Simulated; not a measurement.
# Notes on PdS$_{2}$

```
S Pd
1.0
     3.68580    0.00000    0.00000
     0.00000    3.68580    0.00000
     0.00000    0.00000    7.51993
S Pd
4 2
Direct
  0.00000 0.00000 0.00000
  0.50000 0.50000 0.00000
  0.50000 0.00000 0.63000
  0.00000 0.50000 0.37000
  0.50000 0.00000 0.27000
  0.00000 0.50000 0.73000
```

Single point with r2SCAN, no spin polarisation. Cutoff 500 eV, PAW datasets, 7×7×4 Γ-centred k mesh, cold filling (width 0.0111 eV).

**Question.** What do density and ELF say about some of the short contacts?

**Answer.** S–S at 2.61 Å: least valence density 0.36 e/Å³ and ELF 0.41 there. S–Pd at 2.71 Å: least valence density 0.31 e/Å³ and ELF 0.23 there. These are pseudo-fields; inside the PAW spheres they differ from the all-electron ones.

**Question.** Is the cell too large or too small?

**Answer.** The pressure is -5.2 GPa (compression positive), so with the atoms held at these fractions the cell would first shrink; the forces are large, so a full relaxation may end otherwise. The principal stresses -5.6, -5.6, -4.4 GPa differ, so its shape would change too.

**Question.** Give the Bader charges.

**Answer.** Bader charges in e: Pd +0.49, S -0.35 to -0.14. In the mean Pd gives up most and S takes most.

**Question.** Metal or insulator?

**Answer.** It is a metal, with about 5.4 states/eV a cell as the mean within 0.25 eV of the Fermi level, mostly S p (67 %) and Pd d (29 %).

Origin: a known structure type with other elements, at an estimated volume, so it need not be a known compound. Caveats: many states at the Fermi level without spin polarisation, so a magnetic state may lie lower; atoms or cell far from equilibrium.

The run behind this (6 atoms in its input) took 46 s of wall time on one thread (processor not recorded). The program was a development build.
